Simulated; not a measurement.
Here is the system:

MgO:
```cif
data_Mg2O2
_chemical_formula_sum 'Mg2 O2'
_space_group_name_H-M_alt 'P63/mmc'
_space_group_IT_number 194
_space_group_name_Hall '-P 6c 2c'
_cell_length_a 3.45166
_cell_length_b 3.45166
_cell_length_c 4.13954
_cell_angle_alpha 90.000
_cell_angle_beta 90.000
_cell_angle_gamma 120.000
loop_
_atom_site_label
_atom_site_type_symbol
_atom_site_symmetry_multiplicity
_atom_site_Wyckoff_symbol
_atom_site_fract_x
_atom_site_fract_y
_atom_site_fract_z
_atom_site_occupancy
Mg1 Mg 2 c 0.33333 0.66667 0.25000 1
O1 O 2 d 0.66667 0.33333 0.25000 1
```

This is the LDA-relaxed structure.

Task: All from LDA (plane waves, PAW), unless another level is named. Give the static dielectric constant ε0 (ions relaxed, cell fixed).

Result: 5.86 (xx = yy), 9.18 (zz).

Task: Give the Born charges (a third of the trace).

Result: Mg +1.84, O -1.84 e.

Task: Give the electronic dielectric constant ε∞ (DFPT).

Result: 3.00 (xx = yy), 3.02 (zz).

Space group P6_3/mmc. The first step of the workflow began from a Materials Project structure, measured or hypothetical; the Crystallography Open Database copy checked does not list it. It is not the phase usual at ambient conditions (space group No. 225). The cell was relaxed with LDA under the symmetry of its start; phonons on a q-mesh show no instability.

Potentials: the earlier of the program's two PAW sets. The files were generated under PBE; for other functionals the program regenerates the frozen cores, and for LDA and PBEsol the local potential too.
